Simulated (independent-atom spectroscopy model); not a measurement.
## Angle-resolved photoemission from 1 nm CaF₂ on SrTiO₃

Calculated: angle-resolved photoelectron peak ratio of a uniform film on a substrate, with effective attenuation lengths from TPP-2M inelastic mean free paths (nominal band gaps) corrected for elastic scattering by the single-scattering albedo, Dirac-Hartree-Slater cross sections, magic-angle geometry in the dipole approximation. Angles are from the surface normal. Film CaF₂ (2.93 g/cm³) on SrTiO₃ (5.12 g/cm³), photon energy 1486.7 eV, peaks F 1s (film) and O 1s (substrate).

Attenuation lengths: 2.15 nm for the film peak in the film, 2.50 nm for the substrate peak in the film and 1.58 nm in the substrate.

The ratio is R = R∞·[1 − exp(−d/(L_f cos θ))]/exp(−d/(L_s cos θ)), with L_f and L_s the first two lengths and R∞ = 1.853 the ratio of the bulk signals, which holds the third.

| emission angle (°) | film/substrate ratio |
| --- | --- |
| 0 | 1.03 |
| 10 | 1.05 |
| 20 | 1.11 |
| 30 | 1.22 |
| 40 | 1.42 |
| 45 | 1.57 |
| 50 | 1.78 |
| 55 | 2.06 |
